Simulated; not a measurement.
An unnamed-code run. Input:

Unnamed-code input:
```yaml
crystal:
  lattice:
    - [3.7942946415, 0.0, 0.0]
    - [0.0, 3.7942946415, 0.0]
    - [0.0, 0.0, 3.7942946415]
  atoms:
    - { symbol: Mg, position: [0.0, 0.0, 0.0] }
    - { symbol: Cu, position: [0.5, 0.5, 0.0] }
    - { symbol: Cu, position: [0.5, 0.0, 0.5] }
    - { symbol: Cu, position: [0.0, 0.5, 0.5] }
    - { symbol: H, position: [0.5, 0.5, 0.5] }
kpoints:
  mp_grid: { grid: [11, 11, 11] }
hamiltonian:
  xc: r2scan
  pseudopotentials: { paw: { folder: ./paw }, kind: paw }
scf:
  occupations: { method: gaussian, width: 0.05 }
relax:
  f_tol: 0.002
  max_steps: 60
  cell: { stress_tol: 0.03 }
output: { eigenvalues: true }
```

Output (shortened):

```
Relaxation: its limit of steps is 60 (relax.max_steps)
Pseudopotentials: kind: paw
Pseudopotential: Mg, paw, valence charge 10
Pseudopotential: Cu, paw, valence charge 19
Pseudopotential: H, paw, valence charge 1
Functional definition: r2SCAN
Crystal: 5 atoms, lattice volume = 54.625 Å³
Basis set: ecut = 500 eV, 1357 PW (Γ), exchange–correlation on 120×120×120 points (64 copies of the dense FFT grid, shifted against one another)
Bands: 41, of which v1, the nominal top of the filled ones, is band 34 counted from 1 (33 counted from 0)
Symmetry: 48 space group operations
Space group: Pm-3m (ITA 221), of the structure as read, at distance tolerance 3.8e-5 Å
k-points: 56 of 1331
PAW frozen core: Mg, regenerated for the run's functional
PAW frozen core: Cu, regenerated for the run's functional
Initial density: superposition of atomic densities (chi_scale 0.1, normalization cell, long waves kept (reshape's long-wave potential 0.00 eV rms))
Initial wavefunctions: pseudopotential atomic-orbital guess
Eigensolver: davidson
Functional: x = r2scan, c = r2scan; τ floored in thin density (d = 2e-4 eV/Å³)
all-band conjugate gradients solve this SCF's bands
SCF 1 converged in 10 iterations: F = -21835.705635 eV  dr2 = 6.95e-8
relax step   1: F+E_penalty+E_count = -21835.70563542 eV  Δ(F+E_penalty+E_count) = +0.000e0 eV  max|allowed force component| = 0.0 eV/Å  Δτ_max = 0.0000 Å  P = +0.171 GPa  Ω = 54.625 Å³  (10 SCF iters, dr2 threshold 1.00e-7 eV, accepted)
density extrapolation: transplant  |δρ|_rms = 6.005e-2 e/Å³  SAD shift = 3.007e-3 e/Å³
Crystal: 5 atoms, lattice volume = 54.679 Å³
Initial density: handed on by an earlier stage of this run
Initial wavefunctions: those handed on with the density
SCF 2 converged in 7 iterations: F = -21835.705650 eV  dr2 = 4.20e-9
relax step   2: F+E_penalty+E_count = -21835.70564988 eV  Δ(F+E_penalty+E_count) = -1.446e-5 eV  max|allowed force component| = 0.0 eV/Å  Δτ_max = 0.0000 Å  P = +0.057 GPa  Ω = 54.679 Å³  energy of the carried Pulay correction = -2.417e-5 eV  (7 SCF iters, …
density extrapolation: transplant  |δρ|_rms = 5.998e-2 e/Å³  SAD shift = 1.509e-3 e/Å³
Crystal: 5 atoms, lattice volume = 54.707 Å³
SCF 3 converged in 7 iterations: F = -21835.705643 eV  dr2 = 3.85e-10
relax step   3: F+E_penalty+E_count = -21835.70564262 eV  Δ(F+E_penalty+E_count) = +7.260e-6 eV  max|allowed force component| = 0.0 eV/Å  Δτ_max = 0.0000 Å  P = +0.000 GPa  Ω = 54.707 Å³  energy of the carried Pulay correction = -3.630e-5 eV  (7 SCF iters, …
Crystal: 5 atoms, lattice volume = 54.707 Å³
Initial wavefunctions: pseudopotential atomic-orbital guess (no wavefunctions were taken with the density)
SCF 4 converged in 6 iterations: F = -21835.705680 eV  dr2 = 4.04e-12
relax step   4: F+E_penalty+E_count = -21835.70568047 eV  Δ(F+E_penalty+E_count) = -3.785e-5 eV  max|allowed force component| = 0.0 eV/Å  Δτ_max = 0.0000 Å  P = +0.001 GPa  Ω = 54.707 Å³  stress off target by 9.91e-4 GPa  SCF on the basis re-selected at this …
SCF converged after 6 iterations
Free energy (F): -21835.705680 eV
Harris-Foulkes:  -21835.705680 eV  (|F-HF|=7.28e-12)
Internal energy: -21835.704323 eV  (E = F + TS)
E sigma→0 (E₀):  -21835.705002 eV
Entropy (-TS):   -0.001357 eV (-0.271 meV/atom)
Fermi energy:    13.559604 eV
--- Per-component energies (eV) ---
  E_band       = -1649.436367
  E_kinetic    = 864.216140
  E_local      = -16300.229161  (includes V_loc(G=0)·N_el)
  E_nonlocal   = 2889.910812
  E_hartree    = 6807.933759
  E_xc         = -221.615678
  E_vxc        = -323.262052  (∫ρ·V_xc dr)
  E_paw        = -5799.972293  (= ΣΔE_a)
  E_vpaw       = -2416.968392  (= ΣTr[D̂ρ^β])
  E_aug_tail   = 0.001207  (compensation charges beyond the density's cutoff)
  E_vtau       = 21.027698  (kinetic-family band-sum trace: ∫τ·v_τ [+ j·A + Jᵃ·Aᵃ] dr)
  E_ewald      = -10075.019581
  E_core_change = -0.929528  (= ΣΔE_core)
  E_smearing   = -0.001357  (= −TS)
  E_closure    =  0.000000  (closes the sum)
  Σ components = -21835.705680   (vs F -21835.705680, Δ=0.00e0)
--- Forces (eV/Å), atoms counted from 1 ---
  atom   1  Mg     0.00000000     0.00000000     0.00000000
  atom   2  Cu     0.00000000     0.00000000     0.00000000
  atom   3  Cu     0.00000000     0.00000000     0.00000000
  atom   4  Cu     0.00000000     0.00000000     0.00000000
  atom   5  H      0.00000000     0.00000000     0.00000000
  max |Σ_I F_I| component: 0.0 eV/Å
--- Stress (GPa, compression-positive) ---
        0.000991       0.000000       0.000000
        0.000000       0.000991       0.000000
        0.000000       0.000000       0.000991
  P = ⅓ Tr σ = 0.0010 GPa (0.010 kbar)
  The stress holds the Pulay correction. Without it, at fixed plane waves, as pw.x and ABINIT print it: P = -0.0705 GPa
  The stress includes an estimate of the error left by incomplete SCF convergence (largest component  0.0000 GPa …
--- Band table (eV; the first three rows and the last of 56) ---
  k-point 0: bands = ["-103.5357", "-103.5281", "-103.5281", "-64.5906", "-59.4172", "-59.4172", "-59.4172", "-59.3233", "-59.3233", "-59.3233", "-59.3227", "-59.3227", "-59.3227", "-29.6961", "-29.6961", "-29.6961", "2.2973", "6.8433", "8.9245", "8.9245", …
  k-point 1: bands = ["-103.5356", "-103.5282", "-103.5281", "-64.5906", "-59.4170", "-59.4170", "-59.4168", "-59.3237", "-59.3234", "-59.3234", "-59.3228", "-59.3228", "-59.3228", "-29.6964", "-29.6961", "-29.6961", "2.3755", "6.8745", "8.9056", "8.9686", …
  k-point 2: bands = ["-103.5352", "-103.5286", "-103.5280", "-64.5906", "-59.4164", "-59.4164", "-59.4159", "-59.3248", "-59.3238", "-59.3238", "-59.3230", "-59.3230", "-59.3228", "-29.6970", "-29.6961", "-29.6961", "2.6024", "6.9526", "8.8331", "9.0408", …
  k-point 55: bands = ["-103.5307", "-103.5305", "-103.5305", "-64.5904", "-59.4480", "-59.3948", "-59.3948", "-59.3432", "-59.3431", "-59.3431", "-59.3085", "-59.3085", "-59.3084", "-29.6984", "-29.6984", "-29.6984", "6.0736", "8.3143", "8.3143", "8.3151", …
  band table: 41 of 41 bands, residual norms ≤ 1.0e-3 eV
--- Relaxed structure (3 steps of the walk, 3 accepted, 1 SCFs on fresh bases) ---
  F+E_penalty+E_count = -21835.70568047 eV   max|allowed force component| = 0.0 eV/Å   (the final SCF, on the basis selected at the relaxed cell)
to start a new deck from the relaxed geometry:
  cell:  # Å, volume = 54.7065 Å³
    - [3.796176091315299, 0.0, 0.0]
    - [0.0, 3.796176091315299, 0.0]
    - [0.0, 0.0, 3.796176091315299]
  atoms:
    - { symbol: Mg, position: [0.0, 0.0, 0.0] }
    - { symbol: Cu, position: [0.49999999999999994, 0.49999999999999994, 0.0] }
    - { symbol: Cu, position: [0.49999999999999994, 0.0, 0.49999999999999994] }
    - { symbol: Cu, position: [0.0, 0.49999999999999994, 0.49999999999999994] }
    - { symbol: H, position: [0.49999999999999994, 0.49999999999999994, 0.49999999999999994] }
```

Cost: roughly 50 core-seconds on shared cores.

The start of the workflow was typed in or built on a structure type; neither database checked (COD, Materials Project) lists it. Whether it is the stable phase at ambient conditions was not checked. Symmetry was held in the r²SCAN relaxation; its stability against distortions is not shown here. No spin polarisation was allowed.

Potentials: the earlier of the program's two PAW sets. The files were generated under PBE; for other functionals the program regenerates the frozen cores, and for LDA and PBEsol the local potential too.

The unnamed code is a plane-wave DFT program.
